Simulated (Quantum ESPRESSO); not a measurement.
Quadrupole interaction in RbSrCO3F

```yaml
crystal:
  lattice:
    - [5.37484, 0.00000, 0.00000]
    - [-2.68742, 4.65475, 0.00000]
    - [0.00000, 0.00000, 4.86527]
  atoms:
    - { symbol: Rb, position: [0.66667, 0.33333, 0.00000] }
    - { symbol: Sr, position: [0.00000, 0.00000, 0.50000] }
    - { symbol: C, position: [0.33333, 0.66667, 0.50000] }
    - { symbol: O, position: [0.47335, 0.94670, 0.50000] }
    - { symbol: O, position: [0.47335, 0.52665, 0.50000] }
    - { symbol: O, position: [0.05330, 0.52665, 0.50000] }
    - { symbol: F, position: [0.00000, 0.00000, 0.00000] }
```
The geometry is a computed Materials Project entry, not a measured one. It is RbSrCO3F in P-6m2; whether this form has been observed was not checked. Stability against distortions was not tested. Forces on the atoms reach 0.34 eV/Å at this level.

Principal values are ordered |Vxx| ≤ |Vyy| ≤ |Vzz|, η = (Vxx − Vyy)/Vzz, and C_Q = eQVzz/h is given by its size. Cores are frozen. Against all-electron runs on small test molecules, this scheme's |Vzz| missed by +9 % on C, −2 to +6 % on O, −6 to +4 % (−29 % in KF) on F. Rb, Sr had no test against all-electron runs. The structure is static (0 K, no zero-point motion).

Quadrupole moments taken as inputs (sizes, barn, from the tables of PySCF and pymatgen): ⁸⁵Rb 0.276, ⁸⁷Sr 0.305, ¹⁷O 0.0256.

**Question.** What do the calculations give at each independent site (field gradients by a PBE PAW density (pw.x of a modified build of Quantum ESPRESSO, JTH datasets) with the all-electron reconstruction of Petrilli and co-workers, 22.5 Ha, k-mesh 5×5×5 through Γ)?

**Answer.** 
```
site               site symmetry  Vzz (a.u.)   η_Q  ∣C_Q∣ (MHz)
-----------------  -------------  ----------  ----  -----------
Rb (atom 1)                 -6m2      -0.426  0.00  27.6 (⁸⁵Rb)
Sr (atom 2)                 -6m2      -0.147  0.00  10.5 (⁸⁷Sr)
C (atom 3)                  -6m2       0.368  0.00            –
O (atoms 4, 5, 6)            mm2       1.156  0.88   6.95 (¹⁷O)
F (atom 7)                  -6m2       0.065  0.00            –
```
